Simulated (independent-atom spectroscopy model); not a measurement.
Calculated for a thin film: kinematic factor at the mean atomic weight, Rutherford cross section in the laboratory frame with L'Ecuyer screening, area = atoms × cross section. Energy loss, isotope splitting and nuclear resonances are left out, resolution is ideal, and atoms about as light as the ion give no peak. Conditions: 2 MeV ⁴He ions, scattering angle 170°.

Task: Which composition gives this spectrum?

```
energy (keV)  relative intensity
        1034                16.3
        1722               100.0
```

In this model the signal per atom, relative to the largest, is 0.0651 for the peak at 1034, 1.00 for the peak at 1722.

A. MgPd₃
B. Mg₅Pd₂
C. Mg₅Pd
D. Mg₂Pd

Result: B. Assignments: 1034 Mg, 1722 Pd. Intensity over signal per atom gives Mg 16.3/0.0651 ≈ 250, Pd 100.0/1.00 ≈ 100, in the ratio 5 : 2.
